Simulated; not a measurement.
## Be3N2 and its competing phases

Computed with DFT PBE, scalar-relativistic, plane waves, PAW. All cells share a 420 eV cutoff and Γ-centred k meshes spaced at most about 0.3 Å⁻¹ (2π included). No spin polarisation.

The zero of energy is the elements' standard structures at the same level (N₂ as a molecule); no fitted shifts are applied.

All energies are static (0 K, no zero-point motion).

The competitors are the elements and 1 reference phase of this chemical system (from databases or known types: Be3N2), relaxed at the same level; other known phases may be missing.

The candidate was reached from: ordered vacancies on the cation sites of antifluorite.

Space group P-4m2 (No. 115). a = 2.885 Å, b = 2.885 Å, c = 4.169 Å, α = 90.00°, β = 90.00°, γ = 90.00°
```json
{"atom": "Be", "site": "1a", "symmetry": "-4m2", "x": "0.0000", "y": "0.0000", "z": "0.0000"}
{"atom": "Be", "site": "1c", "symmetry": "-4m2", "x": "0.5000", "y": "0.5000", "z": "0.5000"}
{"atom": "Be", "site": "1d", "symmetry": "-4m2", "x": "0.0000", "y": "0.0000", "z": "0.5000"}
{"atom": "N", "site": "2g", "symmetry": "2mm.", "x": "0.5000", "y": "0.0000", "z": "0.7280"}
```

Q: Is it stable, and against what?

A: Not the lowest form: another structure of the same formula lies lower. Its formation energy is -0.906 eV/atom. The lowest competing phase at this composition is this:

```csv
phase,space group,source,share of atoms,ΔE_f (eV/atom)
Be3N2,Ia-3 (No. 206),Materials Project,1.0000,-1.053
```

The candidate lies 147 meV/atom above this phase (146 meV/atom from unrounded values). The candidate matches no cell in the subsets of the Crystallography Open Database and the Materials Project at hand. It is metastable at best. Whether it is a true minimum wasn't tested by phonons.
